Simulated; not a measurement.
Settings compared: Na2GeBr6

The command:

```bash
dft run input.yaml --threads 1 --pin off --max-ram 2560MiB --backend cpu --events-out ev --progress --plain --runs-dir out
```

The input file (plane waves):

```yaml
crystal:
  lattice:
    - [0.0, 4.920672, 4.920672]
    - [4.920672, 0.0, 4.920672]
    - [4.920672, 4.920672, 0.0]
  atoms:
    - { symbol: Br, position: [0.74535, 0.25465, 0.25465] }
    - { symbol: Br, position: [0.25465, 0.74535, 0.25465] }
    - { symbol: Br, position: [0.25465, 0.74535, 0.74535] }
    - { symbol: Br, position: [0.74535, 0.25465, 0.74535] }
    - { symbol: Br, position: [0.25465, 0.25465, 0.74535] }
    - { symbol: Br, position: [0.74535, 0.74535, 0.25465] }
    - { symbol: Ge, position: [0.5, 0.5, 0.5] }
    - { symbol: Na, position: [0.25, 0.25, 0.25] }
    - { symbol: Na, position: [0.75, 0.75, 0.75] }
  symmetry: { tolerance: 0.0003 }
kpoints:
  mp_grid: { grid: [3, 3, 3], shift: [0, 0, 0] }
magnetization:
  spin_polarized: false
scf:
  occupations: { method: fermi_dirac, width: 0.0325 }
hamiltonian:
  pseudopotentials: { kind: paw }
  xc: pbe
total_charge: 2
basis:
  ecutwfc: 420
output:
  forces: true
  stress: true
  eigenvalues: true
```

Origin of the cell: a known structure type with other elements, at an estimated volume, so it need not be a known compound.

Output of this run (shortened):

```
Pseudopotentials: kind: paw
Pseudopotential: Br, paw, valence charge 7, recommended cutoff 420 eV (normal), Br.paw
Pseudopotential: Ge, paw, valence charge 14, recommended cutoff 420 eV (normal), Ge.paw
Pseudopotential: Na, paw, valence charge 9, recommended cutoff 420 eV (normal), Na.paw
Functional definition: PBE
  exchange = pbe_x(kappa = kappa, mu = beta*pi^2/3)
  correlation = pbe_c(beta = beta)
Crystal: 9 atoms, lattice volume = 238.289 Å³
Basis set: ecut = 420 eV, 4645 PW (Γ), exchange–correlation on 96×96×96 points (8 copies of the dense FFT grid, shifted against one another)
Bands: 45, of which v1, the nominal top of the filled ones, is band 36 counted from 1 (35 counted from 0)
Symmetry: 48 space group operations
Space group: Fm-3m (ITA 225), of the structure as read, at distance tolerance 1.9e-3 Å
[… 7 lines left out …]
Initial density: superposition of atomic densities (neutral atoms scaled as one to the charged cell's electrons: chi_scale 0, normalization atom), corrected by the library's trained network
Functional: x = pbe(κ = 0.804, μ = 0.219515), c = pbe(β = 0.066725)
SCF iter   1: F=—  HF=-23984.203526 eV  Δρ=4.86e-2  dr2=9.24e0  defer=1
SCF iter   2: F=—  HF=-23983.223802 eV  Δρ=3.76e-2  dr2=7.03e0  defer=11
SCF iter   3: F=—  HF=-23980.847867 eV  Δρ=4.99e-3  dr2=6.09e-2  defer=9
SCF iter   4: F=—  HF=-23980.824403 eV  Δρ=1.13e-3  dr2=2.37e-3  defer=9
SCF iter   5: F=—  HF=-23980.823877 eV  Δρ=3.32e-4  dr2=2.54e-4  defer=9
SCF iter   6: F=—  HF=-23980.824081 eV  Δρ=1.26e-4  dr2=5.00e-5  defer=9
SCF iter   7: F=—  HF=-23980.824017 eV  Δρ=3.31e-5  dr2=3.32e-6  defer=9
SCF iter   8: F=—  HF=-23980.824019 eV  Δρ=1.86e-5  dr2=5.77e-7  defer=9
SCF iter   9: F=-23980.824019 eV  HF=-23980.824019 eV  Δρ=2.73e-6  dr2=1.76e-8
SCF 1 converged in 9 iterations: F = -23980.824019 eV  dr2 = 1.76e-8
SCF converged after 9 iterations
Free energy (F): -23980.824019 eV
Harris-Foulkes:  -23980.824019 eV  (|F-HF|=2.12e-8)
Internal energy: -23980.764821 eV  (E = F + TS)
E sigma→0 (E₀):  -23980.794420 eV
Entropy (-TS):   -0.059198 eV (-6.578 meV/atom)
Fermi energy:    2.993317 eV
--- Per-component energies (eV) ---
  E_band       = -726.309885
  E_kinetic    = 1130.503284
  E_local      = -7121.272756  (includes V_loc(G=0)·N_el)
  E_nonlocal   = 1068.967190
  E_hartree    = 2711.864916
  E_xc         = -1718.086572
  E_vxc        = -758.068801  (∫ρ·V_xc dr)
  E_paw        = -16031.029687  (= ΣΔE_a)
  E_vpaw       = -470.164405  (= ΣTr[D̂ρ^β])
  E_aug_tail   = 0.000218  (compensation charges beyond the density's cutoff)
  E_ewald      = -4021.711414
  E_smearing   = -0.059198  (= −TS)
  E_deformation_potential = 20.465811  (in the stress; not in F)
  Σ components = -23980.824019   (vs F -23980.824019, Δ=0.00e0)
--- Forces (eV/Å), atoms counted from 1 ---
  atom   1  Br    -0.610383    -0.000000    -0.000000
  atom   2  Br     0.000000    -0.610383    -0.000000
[… 2 lines left out …]
  atom   5  Br    -0.000000    -0.000000    -0.610383
  atom   6  Br    -0.000000    -0.000000     0.610383
  atom   7  Ge     0.000000    -0.000000    -0.000000
  atom   8  Na     0.000000    -0.000000     0.000000
  atom   9  Na     0.000000     0.000000     0.000000
  max |Σ_I F_I| component: 4.44e-16 eV/Å
--- Stress (GPa, compression-positive) ---
        4.163550       0.000000       0.000000
        0.000000       4.163550      -0.000000
       -0.000000       0.000000       4.163550
  P = ⅓ Tr σ = 4.1635 GPa (41.635 kbar)
```

The same input was run again with these changes:

1. `scf.lower_state_search` default → light; `scf.mixing.algorithm` default → broyden; `scf.mixing.beta` default → 0.1
2. `scf.lower_state_search` default → "off"
3. `scf.occupations.width` 0.0325 → 0.3; `scf.occupations.method` fermi_dirac → methfessel_paxton; `scf.eigensolver.kind` default → davidson
4. `scf.max_iter` default → 5

```
 run                end  SCF iterations  P (GPa)  max force component (eV/Å)  moment (μB)  ΔE(σ→0) (meV/atom)
base          converged               9        –                       0.610            –                   0
   1          converged              14        –                       0.610            –                0.00
   2          converged               9        –                       0.610            –                0.00
   3          converged              10        –                       0.595            –               -5.79
   4  SCF not converged               5        –                           –            –                   –
```

Energies are compared only where functional, datasets, charge and starting cell are the same.

Not properties of the system: run 3 (too coarse or loose: `scf.occupations.width` = 0.3).

Caveats of the base run: charged cell with a uniform background, whose pressure depends on convention; the k mesh is coarse if the cell is a metal.

Run 3: wide smearing.

The base run ran for 4.3 s on 1 thread of Arm Neoverse V1 (shared host), peak memory 0.45 GiB, from the program's own first density.
